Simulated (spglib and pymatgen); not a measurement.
## KYTe2 in R-3m

Space group R-3m, hexagonal axes (No. 166); a = 4.4954 Å, b = 4.4954 Å, c = 24.5011 Å, α = 90.00°, β = 90.00°, γ = 120.00°

| atom | site | symmetry | x | y | z |
|---|---|---|---|---|---|
| K | 3b | -3m | 0.0000 | 0.0000 | 0.5000 |
| Y | 3a | -3m | 0.0000 | 0.0000 | 0.0000 |
| Te | 6c | 3m | 0.0000 | 0.0000 | 0.2633 |

The cell is strained by -2 % along [010]; perpendicular directions and fractional coordinates are kept.

Task: What space group results, and how do the sites split?

Result: Monoclinic, point group 2/m (order 4, from 12), Pearson symbol mS8. (No energy is implied.) Sites in one of the equivalent settings:

Space group C2/m (No. 12); a = 7.786 Å, b = 4.405 Å, c = 8.570 Å, α = γ = 90.00°, β = 107.63°

```tsv
atom	site	symmetry	x	y	z
K	2d	2/m	0.0000	0.5000	0.5000
Y	2a	2/m	0.0000	0.0000	0.0000
Te	4i	m	0.2367	0.5000	0.2100
```

The structure is the DFT-relaxed one (GGA, GGA+U or r2SCAN) of Materials Project entry mp-16763. Worked out with spglib and pymatgen to 0.01 Å.
